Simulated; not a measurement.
Input for the program (plane-wave DFT, PAW):

```yaml
crystal:
  lattice:
    - [3.0130179148, 0.0, 0.0]
    - [-1.5065089574, 2.6093500563, 0.0]
    - [0.0, 0.0, 3.1680280442]
  atoms:
    - { symbol: Rh, position: [0.0, 0.0, 0.0] }
    - { symbol: B, position: [0.3333333333, 0.6666666667, 0.5] }
    - { symbol: B, position: [0.6666666667, 0.3333333333, 0.5] }
basis:
  ecutwfc: 420
kpoints:
  mp_grid: { grid: [18, 18, 14] }
hamiltonian:
  xc: pbe
scf:
  occupations: { method: gaussian, width: 0.1 }
output:
  forces: true
  stress: true
  eigenvalues: true
```

Command:
```bash
dft run input.yaml --threads 1 --pin off --max-ram 1331MiB --backend cpu --events-out ev --progress --plain --runs-dir out
```

The calculation used an electronic-structure code, DFT PBE, scalar-relativistic, plane waves, PAW.

Abridged output:

```
Pseudopotentials: kind: paw
Pseudopotential: Rh, paw, valence charge 17, recommended cutoff 420 eV (normal)
Pseudopotential: B, paw, valence charge 3, recommended cutoff 420 eV (normal)
Functional definition: PBE
Crystal: 3 atoms, lattice volume = 24.907 Å³
Basis set: ecut = 420 eV, 479 PW (Γ), exchange–correlation on 48×48×48 points (8 copies of the dense FFT grid, shifted against one another)
Bands: 16, of which v1, the nominal top of the filled ones, is band 12 counted from 1 (11 counted from 0)
Symmetry: 24 space group operations
Space group: P6/mmm (ITA 191), of the structure as read, at distance tolerance 2.9e-5 Å
k-points: 296 of 4536
Initial density: superposition of atomic densities (neutral atoms: chi_scale 0, normalization atom), corrected by the library's trained network
Initial wavefunctions: pseudopotential atomic-orbital guess
Functional: x = pbe(κ = 0.804, μ = 0.21951497), c = pbe(β = 0.06672455)
SCF iter   1: F=—  HF=-6714.247365 eV  |F-HF|=—  |Δ(HF+E_count)|=         —  Δρ=7.69e-3  dr2=1.15e-2  ethr=1.77e-3  ⟨swp⟩=4.8  Hψ=21386  notcnv=0
SCF iter   2: F=—  HF=-6714.247071 eV  |F-HF|=—  |Δ(HF+E_count)|=   2.95e-4  Δρ=4.47e-3  dr2=5.69e-3  ethr=5.01e-5  ⟨swp⟩=1.0  Hψ=7110  notcnv=0
SCF iter   3: F=—  HF=-6714.245912 eV  |F-HF|=—  |Δ(HF+E_count)|=   1.16e-3  Δρ=5.40e-4  dr2=3.37e-5  ethr=2.48e-5  ⟨swp⟩=2.4  Hψ=7639  notcnv=0
SCF iter   4: F=—  HF=-6714.245917 eV  |F-HF|=—  |Δ(HF+E_count)|=   4.57e-6  Δρ=1.41e-4  dr2=4.69e-6  ethr=1.46e-7  ⟨swp⟩=2.4  Hψ=8157  notcnv=0
SCF iter   5: F=-6714.245916 eV  HF=-6714.245916 eV  |F-HF|=3.10e-8  |Δ(HF+E_count)|=   9.50e-7  Δρ=2.42e-5  dr2=7.28e-8  ethr=2.04e-8  ⟨swp⟩=2.8  Hψ=7825  notcnv=0
SCF iter   6: F=-6714.245916 eV  HF=-6714.245916 eV  |F-HF|=9.68e-10  |Δ(HF+E_count)|=   6.59e-9  Δρ=3.79e-6  dr2=7.97e-10  ethr=3.16e-10  ⟨swp⟩=2.9  Hψ=17736  notcnv=0
SCF 1 converged in 6 iterations: F = -6714.245916 eV  dr2 = 7.97e-10
SCF converged after 6 iterations
Free energy (F): -6714.245916 eV
Harris-Foulkes:  -6714.245916 eV  (|F-HF|=9.68e-10)
Internal energy: -6714.240057 eV  (E = F + TS)
E sigma→0 (E₀):  -6714.242987 eV
Entropy (-TS):   -0.005859 eV (-1.953 meV/atom)
Fermi energy:    19.199674 eV
--- Per-component energies (eV) ---
  E_band       = -80.370969
  E_kinetic    = 678.623677
  E_local      = -1901.815689  (includes V_loc(G=0)·N_el)
  E_nonlocal   = 379.241701
  E_hartree    = 699.937960
  E_xc         = -288.249124
  E_vxc        = -357.715653  (∫ρ·V_xc dr)
  E_paw        = -3745.601250  (= ΣΔE_a)
  E_vpaw       = -278.582309  (= ΣTr[D̂ρ^β])
  E_aug_tail   = 0.000893  (compensation charges beyond the density's cutoff)
  E_ewald      = -2536.378225
  E_smearing   = -0.005859  (= −TS)
--- Forces (eV/Å), atoms counted from 1 ---
  atom   1  Rh     0.00000000     0.00000000     0.00000000
  atom   2  B      0.00000000     0.00000000     0.00000000
  atom   3  B      0.00000000     0.00000000     0.00000000
--- Stress (GPa, compression-positive) ---
       18.878253       0.000000       0.000000
        0.000000      18.878253       0.000000
        0.000000       0.000000      13.217250
  P = ⅓ Tr σ = 16.9913 GPa (169.913 kbar)
--- Band table (eV; the first three rows and the last of 296) ---
  k-point 0: bands = ["-59.9785", "-28.0745", "-27.7638", "-27.7638", "4.3988", "13.7571", "14.0388", "14.0388", "16.0398", "16.9131", "16.9131", "20.7929", "20.7929", "24.0777", "24.0777", "25.4126"]
  k-point 1: bands = ["-59.9783", "-28.0788", "-27.7634", "-27.7634", "4.4713", "13.5858", "14.0906", "14.0906", "16.0716", "16.8064", "16.8064", "20.6707", "20.6707", "24.2971", "24.2971", "25.3887"]
  k-point 2: bands = ["-59.9776", "-28.0909", "-27.7624", "-27.7624", "4.6845", "13.1010", "14.2443", "14.2443", "16.1843", "16.5313", "16.5313", "20.3267", "20.3267", "24.9038", "24.9038", "25.3236"]
  k-point 295: bands = ["-59.9542", "-28.1247", "-27.8879", "-27.8879", "9.0713", "9.0713", "12.4937", "13.8349", "13.8349", "17.7132", "20.4092", "20.4092", "20.9996", "20.9996", "23.8151", "29.8807"]
```

The run converged.

The PBE single point behind this (3 atoms in its input) needed 14 s on one thread (processor not recorded). The program was a development build.
